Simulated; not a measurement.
Q: Bulk modulus by a P(V) fit from PBEsol minus that from r²SCAN (% of the latter), each on its own relaxed cell (plane waves, PAW; no spin–orbit coupling, no Hubbard U), over 29 phases of the class «elements»: what sign and size do you expect?

A: Mean 1 %, median 3 %, mean absolute 8 %; eight in ten lie between -5 and 11 %, and 72 % are above zero.

Some cases that may be named, with their rank among the 29 from the lowest: Al, diamond -50 % (rank 1); Ti, diamond -33 % (rank 2); Sr, C2/m (Sr on 2c, Sr on 4i) 2 % (rank 14); Na, hcp (Mg type) 3 % (rank 15); I, molecular I2 type 15 % (rank 28); Cs, fcc (Cu type) 16 % (rank 29).

The phases are those computed here, some of them hypothetical, not a balanced benchmark, and neither functional is the truth. Diamond-type Al and Ti are hypothetical, unstable structures; their large negative values pull the mean below the median and say little about the real metals. Pairs that end in unlike spin orders or unlike minima (c/a over 6 % apart, 30 % for weakly bound crystals), magnets with 4f shells, solids of gases and phases set aside for tests are left out.

3 of the phases carry moments, in the orders computed and without U. 2 are weakly bound layers, chains or molecules.

Spin orders computed, not proven ground states: Ti, diamond with PBEsol ferromagnetic; Ti, diamond with r²SCAN ferromagnetic. Typed or built starts, not in the databases checked: Al, diamond; Al, Fd-3m (Al on 8a, Al on 16d); Ti, diamond. Not the usual ambient phase: Al, diamond; Al, Fd-3m (Al on 8a, Al on 16d); Ti, diamond; Na, hcp (Mg type); Sr, C2/m (Sr on 2c, Sr on 4i); Cs, fcc (Cu type). Weakly bound layers, chains or molecules computed without a dispersion correction, so cells and soft constants are ill determined: I, molecular I2 type with PBEsol; I, molecular I2 type with r²SCAN. Unstable at this level: Al, diamond with PBEsol; Ti, diamond with PBEsol. All cells were relaxed under the symmetry of their starts (and spin orders); stability against distortions was not tested throughout. Spin–orbit coupling is left out wherever it is not named.

Potentials: the later of the program's two PAW sets.

The program is a plane-wave DFT code.
